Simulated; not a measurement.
Mg₂SnO₄:
```xyz
14
Lattice="0.0000 4.2919 4.2919 4.2919 0.0000 4.2919 4.2919 4.2919 0.0000" Properties=species:S:1:pos:R:3 pbc="T T T"
Mg     5.3648     5.3648     5.3648
Mg     5.3648     3.2189     3.2189
Mg     3.2189     5.3648     3.2189
Mg     3.2189     3.2189     5.3648
Sn     2.1459     2.1459     2.1459
Sn     0.0000     0.0000     0.0000
O      7.4442     7.4442     7.4442
O      7.4442     5.4313     5.4313
O      5.4313     7.4442     5.4313
O      5.4313     5.4313     7.4442
O      3.2854     3.2854     3.2854
O      3.2854     5.2983     5.2983
O      5.2983     3.2854     5.2983
O      5.2983     5.2983     3.2854
```

This is the PBEsol-relaxed structure.

### Question
All from the unnamed program at the PBEsol level (PAW), unless another level is named. Estimate the electron effective mass.

### Answer
0.26 mₑ (isotropic).

### Question
And the hole effective mass with spin–orbit coupling, band 2 of 2 at the edge?

### Answer
0.44 along [100], 0.40 along [110], 0.39 along [111] (mₑ).

### Question
Give the hole effective mass with spin–orbit coupling, band 1 of 2 at the edge.

### Answer
2.4 along [100], 5.1 along [110], 7.5 along [111] (mₑ).

### Question
Give the HSE06 gap on the PBEsol cell.

### Answer
3.73 eV.

Space group Fd-3m (spinel). The cell is a constructed one: a structure type filled with these elements; the Crystallography Open Database copy checked does not list it. Its standing as an ambient phase is unchecked. The PBEsol relaxation kept the symmetry of its start; its stability against distortions is not shown here. Spin–orbit coupling is left out wherever it is not named.

Potentials: the earlier of the program's two PAW sets. The files were generated under PBE; for other functionals the program regenerates the frozen cores, and for LDA and PBEsol the local potential too.
